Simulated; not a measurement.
Problem. NbGa$_{3}$ in space group I4/mmm (No. 139; Nb on 2a, Ga on 2b, Ga on 4d) is relaxed with the unnamed program at the LDA level (PAW). What lattice parameters of the conventional cell result?

Solution. a = 3.737 Å, c = 8.610 Å.

The first step of the workflow began from a Materials Project structure, measured or hypothetical; the Crystallography Open Database files this formula in space group No. 139, but the cells were not matched. Whether it is the stable phase at ambient conditions was not checked. Symmetry was held in the LDA relaxation; of distortions, only those at the zone centre were tested. The run is not spin-polarised. Axis ratios of metals converge slowly with the k-mesh, so a and c are less sure than the volume.

Potentials: the later of the program's two PAW sets.
